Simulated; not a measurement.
A starting guess for SiO2:

```xyz
6
Lattice="4.3316 0.0000 0.0000 0.0000 4.3316 0.0000 0.0000 0.0000 2.7896" Properties=species:S:1:pos:R:3 pbc="T T T"
Si     0.0000     0.0000     0.0000
Si     2.1658     2.1658     1.3948
O      1.3210     1.3210     0.0000
O      3.4867     0.8448     1.3948
O      0.8448     3.4867     1.3948
O      3.0106     3.0106     0.0000
```

Q: What pressure and largest force component does PBEsol in a plane-wave PAW code find here?

A: -27.4 GPa and 0.48 eV/Å.

Q: Cell and atoms are relaxed under the start's symmetry. What changes?

A: The volume shrinks by 10.0 % and the energy changes by -84 meV/atom; space group P4_2/mnm. Structure at the end of this first relaxation, on a 6×6×9 k-mesh:
```xyz
6
Lattice="4.1947 0.0000 0.0000 0.0000 4.1947 0.0000 0.0000 0.0000 2.6784" Properties=species:S:1:pos:R:3 pbc="T T T"
Si     0.0000     0.0000     0.0000
Si     2.0974     2.0974     1.3392
O      1.2839     1.2839     0.0000
O      3.3812     0.8135     1.3392
O      0.8135     3.3812     1.3392
O      2.9109     2.9109     0.0000
```

This is a known high-pressure phase of the composition, computed here at zero pressure and temperature. The PBEsol relaxation kept the symmetry of its start; whether a distortion lowers the energy is not shown.

Potentials: the later of the program's two PAW sets.
